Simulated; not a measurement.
Q: HfTc (CsCl type, Pm-3m) is relaxed with DFT-PBE with PAW potentials. What lattice parameters of the conventional cell result?

A: a = 3.267 Å.

The workflow started from an entry of the Crystallography Open Database (COD). Its standing as an ambient phase is unchecked. The cell was relaxed with PBE under the symmetry of its start; whether a distortion lowers the energy is not shown. The run is not spin-polarised. Scalar-relativistic: spin–orbit coupling is off unless named, which matters more the heavier the elements.

Potentials: the later of the program's two PAW sets.
